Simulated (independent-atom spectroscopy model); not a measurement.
Angle-resolved photoemission from 1.2 nm LiNbO₃ on SrTiO₃

Simulated: angle-resolved photoelectron peak ratio of a uniform film on a substrate, with effective attenuation lengths from TPP-2M inelastic mean free paths (nominal band gaps) corrected for elastic scattering by the single-scattering albedo, Dirac-Hartree-Slater cross sections, magic-angle geometry in the dipole approximation. Angles are from the surface normal. Film LiNbO₃ (4.38 g/cm³) on SrTiO₃ (5.12 g/cm³), photon energy 1486.7 eV, peaks Nb 3p3/2 (film) and Ti 2p3/2 (substrate).

Attenuation lengths: 1.96 nm for the film peak in the film, 1.82 nm for the substrate peak in the film and 1.69 nm in the substrate.

The ratio is R = R∞·[1 − exp(−d/(L_f cos θ))]/exp(−d/(L_s cos θ)), with L_f and L_s the first two lengths and R∞ = 1.347 the ratio of the bulk signals, which holds the third.

| emission angle (°) | film/substrate ratio |
| --- | --- |
| 0 | 1.19 |
| 10 | 1.21 |
| 20 | 1.30 |
| 30 | 1.46 |
| 40 | 1.75 |
| 45 | 1.98 |
| 50 | 2.30 |
| 55 | 2.78 |
